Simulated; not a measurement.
Task: CsSnBr3 (cubic perovskite, space group No. 221) is relaxed with DFT-r²SCAN with PAW potentials. What lattice parameters of the conventional cell result?

Result: a = 5.819 Å.

Task: Is it a metal or does it have a gap at this level?

Result: A gap of 0.61 eV, direct.

Space group Pm-3m (cubic perovskite). Symmetry was held in the r²SCAN relaxation; of distortions, only those at the zone centre were tested. Scalar-relativistic: spin–orbit coupling is off unless named, which matters more the heavier the elements.

Potentials: the later of the program's two PAW sets.
